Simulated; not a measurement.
Here is the system:

hypothetical YbSi₂ (fluorite), conventional cell a = 6.4318 Å, b = 6.4318 Å, c = 6.4318 Å, α = 90.00°, β = 90.00°, γ = 90.00°. The calculation uses the primitive cell of 3 atoms, to which meshes and values per cell refer.

E(V) scan at fixed shape, V₀ the volume above. Symmetry pins the atoms to their sites.

Computed with r2SCAN (plane waves to 500 eV, PAW, scalar-relativistic). k mesh 13×13×13 (Γ-centred), Fermi-Dirac smearing 0.05 eV. The energy includes the smearing's −TS. Compression counts positive. The PAW data are the program's earlier set. YbSi2 is run without spin polarisation. YbSi2 was placed on the fluorite prototype; in this space group it isn't among the measured cells at hand, so it is a hypothetical phase, unless it forms under other conditions. YbSi2 was relaxed with its symmetry unable to fall. The filling of the f shell was not checked against other fillings, so treat energies with care. The zero of ΔE is the relaxed starting cell.

The scan covers V/V₀ from 0.840 to 1.160 in 9 points.

What pressure does the cell carry at V/V₀ = 0.840?

13.0 GPa.

What is ΔE at V/V₀ = 1.160?

74 meV/atom.

What is ΔE at V/V₀ = 0.840?

126 meV/atom.

(A scan under strain: stresses follow from slopes of the energy per volume, elastic moduli from its curvatures.)
